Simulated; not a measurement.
Yb:
```xyz
1
Lattice="3.7808 0.0000 0.0000 -1.8904 3.2743 0.0000 0.0000 0.0000 26.0000" Properties=species:S:1:pos:R:3 pbc="T T F"
Yb     0.0000     0.0000    13.0000
```
The layer is periodic in x and y and isolated along z.

Relaxed with PBE. Special points in fractions of this cell's reciprocal vectors: Γ (0.000, 0.000, 0.000); M (0.500, 0.000, 0.000); K (0.333, 0.333, 0.000).

Task: List the band energies nearest the Fermi level at these points for the unnamed program at the PBE level (PAW).

Result: In eV from the Fermi level; about four levels below and three above (degenerate sets whole), none deeper than 8.9 eV; points with the same levels are listed once.

```json
[
 {"k": "Γ", "below": "-0.41 -0.41 -0.35 -0.08", "above": "0.79 2.68 2.69"},
 {"k": "M", "below": "-0.42 -0.41 -0.40 -0.39", "above": "0.62 0.70 2.10"},
 {"k": "K", "below": "-0.43 -0.43 -0.43 -0.38", "above": "0.51 0.51 1.58 1.58"}
]
```

Space group P6/mmm. The layer was typed in or built on a layer type; whether it exists free-standing was not checked. It is flat by the symmetry kept. Symmetry was held in the PBE relaxation; whether a distortion lowers the energy is not shown. The workflow began spin-polarised and lost its moments. The 4f shell is in the valence and full, so it carries no moment. No Hubbard U is applied. Spin–orbit coupling is left out wherever it is not named.

Potentials: the later of the program's two PAW sets.
